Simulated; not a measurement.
Cs6AlSb3: Sb-123 NMR of the central transition

Cell: a structure deposited in the COD, its atoms then relaxed with PBE in this cell.

```cif
data_Cs6AlSb3
_symmetry_space_group_name_H-M 'P2_1/m'
_symmetry_Int_Tables_number 11
_cell_length_a 10.8446
_cell_length_b 6.5069
_cell_length_c 12.7074
_cell_angle_alpha 90.000
_cell_angle_beta 100.950
_cell_angle_gamma 90.000
loop_
_atom_site_label
_atom_site_type_symbol
_atom_site_symmetry_multiplicity
_atom_site_Wyckoff_symbol
_atom_site_fract_x
_atom_site_fract_y
_atom_site_fract_z
Cs1 Cs 2 e 0.6195 0.2500 0.1748
Cs3 Cs 2 e 0.2549 0.2500 0.2831
Cs5 Cs 2 e 0.9575 0.2500 0.4223
Cs7 Cs 2 e 0.5978 0.2500 0.8653
Cs9 Cs 2 e 0.6311 0.2500 0.5186
Cs11 Cs 2 e 0.9470 0.2500 0.0521
Al Al 2 e 0.8248 0.7500 0.2209
Sb15 Sb 2 e 0.6885 0.7500 0.3764
Sb17 Sb 2 e 0.0720 0.7500 0.2683
Sb19 Sb 2 e 0.7124 0.7500 0.0173
```

One atom of each set is listed.

The numbers come from a DFT calculation (PBE, plane waves and PAW (field gradients read without the response of the frozen cores, which leaves them typically 4 to 6 % off), scalar-relativistic, 420 eV cutoff, Γ-centred 3×5×3 k-points, Fermi–Dirac smearing 0.02 eV).

Sb-123 has I = 7/2 and Q = -692.0 mb (Pyykkö 2018); at 23.5 T its Larmor frequency is ν₀ = 130.5 MHz (from the bare nuclear moment; shielding lowers the observed one by a per cent or two). Only the quadrupole interaction is simulated: positions count from each site's isotropic chemical shift, and shift anisotropy, dipolar and J coupling are left out.

(1) Give C_Q, η, the quadrupolar product P_Q = |C_Q|(1 + η²/3)^½, the second-order isotropic shift and the breadth of the pattern (static powder) for each Sb site.

Results:

(1) 

| site | first shell | C_Q (MHz) | η | P_Q (MHz) | δ_QIS (ppm) | breadth (kHz) |
| --- | --- | --- | --- | --- | --- | --- |
| Sb15 | 1 Al at 2.68 Å | -180 | 0.87 | 202 | -6095 | 5940 |
| Sb17 | 1 Al at 2.63 Å | 218 | 0.61 | 231 | -7972 | 7477 |
| Sb19 | 1 Al at 2.64 Å | 230 | 0.88 | 258 | -9988 | 9743 |

δ_QIS = −(ν_Q²/30ν₀²)[I(I+1) − 3/4](1 + η²/3) × 10⁶ ppm with ν_Q = 3|C_Q|/[2I(2I−1)]; it falls as 1/B₀² in ppm, and the breadth as 1/B₀ in kHz.

Without spin–orbit coupling (the program notes it for Sb) the gradients can shift by some per cent, and by up to a factor of two, as the program warns.

The relaxation (3 steps) took 13 min of wall time (13 min of CPU time) and 2 GiB at its peak, on 1 thread of AMD EPYC (Zen 3) (x86_64; 62 cores open to the job, memory cap 3.0 GiB, no GPU), a shared host with a load of 1.0 a core.
